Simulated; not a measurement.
**RaS (NiAs-type structure)**

Level of theory: DFT, PBEsol, scalar-relativistic, no spin polarisation; plane waves to 600 eV with PAW datasets, Γ-centred 6×6×4 mesh, 0.05 eV Gaussian smearing. The datasets are the program's generated set soft_2.

Space group P6_3/mmc (No. 194). a = 4.498 Å, b = 4.498 Å, c = 7.914 Å, α = 90.00°, β = 90.00°, γ = 120.00°
```csv
atom,site,symmetry,x,y,z
Ra,2a,-3m.,0.0000,0.0000,0.0000
S,2c,-6m2,0.3333,0.6667,0.2500
```

This is a trial structure: the heavier alkaline earths' oxides and chalcogenides take the rock-salt structure.

The cell above was scaled in volume, and shape and atoms were relaxed at each volume within its symmetry. Energies are counted from the cell above.

| V (Å³/atom) | ΔE (meV/atom) | P from the stress (GPa) |
| --- | --- | --- |
| 33.276 | 7.52 | 1.80 |
| 33.970 | 1.82 | 0.86 |
| 34.663 | 0.00 | 0.00 |
| 35.356 | 1.70 | -0.77 |
| 36.049 | 6.51 | -1.45 |

Do the energies and the pressures agree? Compare −ΔE/ΔV between neighbouring points (1 meV/Å³ = 0.1602 GPa) with the mean of their pressures.

| interval (Å³/atom) | −ΔE/ΔV (GPa) | mean P (GPa) |
| --- | --- | --- |
| 33.28 to 33.97 | 1.3 | 1.3 |
| 33.97 to 34.66 | 0.4 | 0.4 |
| 34.66 to 35.36 | -0.4 | -0.4 |
| 35.36 to 36.05 | -1.1 | -1.1 |
They differ by 0.01 GPa at most.

What do the two routes give for V0, B0 and B0′?

A third-order Birch–Murnaghan fit of the energies: V0 = 34.66 Å³/atom, B0 = 40 GPa, B0′ = 4.6. A polynomial of P in ln V, with B = −dP/d ln V at P = 0: V0 = 34.66 Å³/atom, B0 = 41 GPa, B0′ = 4.4.

B0·V0 = 40.3 GPa × 34.66 Å³ = 8.73 eV/atom sets the scale: near the minimum ΔE ≈ ½ B0 V0 x², with x = V/V0 − 1, and a pressure of 0.4 GPa squeezes the volume by about 1 %. At the ends of the curve: x = −4.0 % predicts 7.0 meV/atom and the run gives 7.5; x = +4.0 % predicts 7.0 meV/atom and the run gives 6.5. The curve is steeper than the parabola on the compressed side and flatter on the expanded side: the bulk modulus rises with pressure.

These numbers lack spin–orbit coupling.

Wall times with 4 atoms in the input, where recorded: PBEsol fixed-volume relaxation (4 runs), 4.5 to 7.8 s each; PBEsol single point, 12 s. They ran on 4 threads of Intel Xeon Platinum 8375C (Ice Lake). Launch command: `dft run input.yaml --threads 4 --pin off --max-ram 4096MiB --backend cpu --events-out ev --progress --plain --runs-dir out`. The times give a sense of scale, and aren't a controlled comparison. The hosts were shared with other jobs. The program was a development build.
